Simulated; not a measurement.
**Cr2C: computed property card**

Cr$_{2}$C:
```xyz
6
Lattice="3.0772 0.0000 0.0000 0.0000 3.0772 0.0000 0.0000 0.0000 5.6260" Properties=species:S:1:pos:R:3 pbc="T T T"
Cr     0.0000     0.0000     0.0000
Cr     1.5386     1.5386     0.0000
Cr     1.5386     0.0000     2.0012
Cr     0.0000     1.5386     3.6248
C      1.5386     0.0000     4.0341
C      0.0000     1.5386     1.5919
```

Space group P4/nmm (No. 129); conventional cell a = 3.077 Å, b = 3.077 Å, c = 5.626 Å, α = 90.00°, β = 90.00°, γ = 90.00°.

Method: plane-wave PAW PBEsol. Geometry: relaxed at this level of theory. Other levels are named where they apply.

### Cell and energy

- Volume per atom: 8.88 Å³
- Density: 7.23 g/cm³
- Formation energy from the elements (no fitted shifts): 0.15 eV/atom

### Electronic structure

Electronic character: metallic (no gap)
Density of states at the Fermi level: 0.79 states/eV per atom (mean over ±0.08 eV)

### Magnetism

- Magnetic order: non-magnetic (starting moments vanished)

### Mechanics

* **Bulk modulus (Birch–Murnaghan fit)**: 334 GPa
* **Pressure derivative B′**: 4.2

### Phonons

* **Highest zone-centre frequency**: 17.29 THz
* **Zone-centre stability**: no imaginary mode at Γ

A made-up cell: these elements were put on the sites of a structure type; neither database checked (COD, Materials Project) lists it. Its standing as an ambient phase is unchecked. The PBEsol relaxation kept the symmetry of its start. The workflow began spin-polarised and lost its moments. As this level gives no gap, phonon frequencies hold no LO–TO term and depend on the k-mesh and smearing (Fermi–Dirac, 0.1 eV here). The references are the lowest solids computed at this level, not always the standard phases.

Potentials: the earlier of the program's two PAW sets. The files were generated under PBE; for other functionals the program regenerates the frozen cores, and for LDA and PBEsol the local potential too.
